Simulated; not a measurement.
Input:

InP:
```yaml
crystal:
  lattice:
    - [0.00000, 2.95116, 2.95116]
    - [2.95116, 0.00000, 2.95116]
    - [2.95116, 2.95116, 0.00000]
  atoms:
    - { symbol: In, position: [0.00000, 0.00000, 0.00000] }
    - { symbol: P, position: [0.75000, 0.75000, 0.75000] }
```

This is the HSE06-relaxed structure.

Problem. All from plane-wave PAW HSE06, unless another level is named. Predict the band gap.

Solution. 1.37 eV (direct).

Problem. Next, the gap with spin–orbit coupling?

Solution. 1.33 eV (at the special points and the edges found without it).

Problem. Give the valence-band maximum.

Solution. at Γ.

Space group F-43m (zinc blende). Symmetry was held in the HSE06 relaxation. The hybrid was solved on a coarse mesh, the path and, where they were found, the r²SCAN edge points; its band edges are the extreme levels among these. Scalar-relativistic: spin–orbit coupling is off unless named, which matters more the heavier the elements.

Potentials: the earlier of the program's two PAW sets. The files were generated under PBE; for other functionals the program regenerates the frozen cores, and for LDA and PBEsol the local potential too.
